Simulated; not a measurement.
wurtzite-structured PaTe

Level of theory: DFT, PBE+U (U_eff = 3 eV on Pa 5f), scalar-relativistic, collinear spin; plane waves to 420 eV with PAW datasets, Γ-centred 4×4×2 mesh, 0.05 eV Gaussian smearing. The datasets are the program's generated set soft_2.

```yaml
crystal:
  lattice:
    - [4.47078, 0.00000, 0.00000]
    - [-2.23539, 3.87181, 0.00000]
    - [0.00000, 0.00000, 9.83885]
  atoms:
    - { symbol: Pa, position: [0.66667, 0.33333, 0.97156] }
    - { symbol: Pa, position: [0.33333, 0.66667, 0.47156] }
    - { symbol: Te, position: [0.66667, 0.33333, 0.65364] }
    - { symbol: Te, position: [0.33333, 0.66667, 0.15364] }
```

This is a trial structure: such lanthanide and actinide compounds mostly take the rock-salt structure.

Starting moments: Pa 2.1 μB on each such atom, all parallel.

The open shells were started in several ways at this geometry.

Question: Which starts reach the lowest state found, and how high do the others end?
- carried from the relaxation
- from atoms, symmetry kept, no search for lower states
- from atoms, default search
- typed occupation matrices (real harmonics drawn at random), symmetry off
- from atoms, wider search

Answer: 
| start | above the lowest (meV/atom) | gap on the mesh (eV) | P (GPa) | largest spin moment (μB) | natural occupations | electrons by representation |
| --- | --- | --- | --- | --- | --- | --- |
| carried from the relaxation | 0.0 | metal | -0.1 | 1.94 | Pa1 up: 0.01 0.01 0.01 0.02 0.02 0.90 0.96; Pa1 down: 0.00 0.01 0.01 0.01 0.01 0.01 0.01; Pa2 up: 0.01 0.01 0.01 0.02 0.02 0.90 0.96; Pa2 down: 0.00 0.01 0.01 0.01 0.01 0.01 0.01 | 0.9 in A1, 1.0 in A2 |
| from atoms, symmetry kept, no search for lower states | 111.4 | 0.06 | -4.2 | 0.96 | Pa1 up: 0.02 0.02 0.02 0.03 0.03 0.05 0.99; Pa1 down: 0.01 0.01 0.02 0.02 0.03 0.03 0.04; Pa2 up: 0.02 0.02 0.02 0.03 0.03 0.05 0.99; Pa2 down: 0.01 0.01 0.02 0.02 0.03 0.03 0.04 | 1.0 in A1 |
| from atoms, default search | 111.4 | 0.06 | -4.2 | 0.96 | Pa1 up: 0.02 0.02 0.02 0.03 0.03 0.05 0.99; Pa1 down: 0.01 0.01 0.02 0.02 0.03 0.03 0.04; Pa2 up: 0.02 0.02 0.02 0.03 0.03 0.05 0.99; Pa2 down: 0.01 0.01 0.02 0.02 0.03 0.03 0.04 | 1.0 in A1 |
| typed occupation matrices (real harmonics drawn at random), symmetry off | 8.2 | metal | -0.2 | 1.96 | Pa1 up: 0.01 0.01 0.01 0.02 0.02 0.93 0.94; Pa1 down: 0.00 0.01 0.01 0.01 0.01 0.01 0.01; Pa2 up: 0.01 0.01 0.01 0.01 0.02 0.90 0.96; Pa2 down: 0.00 0.01 0.01 0.01 0.01 0.01 0.01 | 0.6 in A1, 1.2 in E |
| from atoms, wider search | 111.4 | 0.06 | -4.2 | 0.96 | Pa1 up: 0.02 0.02 0.02 0.03 0.03 0.05 0.99; Pa1 down: 0.01 0.01 0.02 0.02 0.03 0.03 0.04; Pa2 up: 0.02 0.02 0.02 0.03 0.03 0.05 0.99; Pa2 down: 0.01 0.01 0.02 0.02 0.03 0.03 0.04 | 1.0 in A1 |

1 of 5 starts end within 2 meV/atom of the lowest state.

Representations are the program's labels for the first open shell's part-filled spin channel, by the site's point group or the nearest higher one; shares under 0.25 are left out.

«typed occupation matrices (real harmonics drawn at random), symmetry off» didn't keep its typed occupations

Of the lowest state: Open d and f shells can converge to several self-consistent states; each row is the one that its run reached. Scalar-relativistic only: spin–orbit splittings of the heavy atoms' levels are missing. Site moments are of spin, integrated over atomic spheres. A U this large suits insulating oxides and halides; in metallic or weakly ionic compounds it tends to overlocalise the f shell and to swell the cell, often by several per cent. Moments, order and f weight that it makes in a metal aren't predictions. The k-mesh is coarse, so small energy differences aren't converged.

Cost: 6 of the runs behind this (inputs of 4 atoms) took 4.2 to 68 s of wall time each (median 37 s), on 2 threads (processor not recorded). The program was a development build.
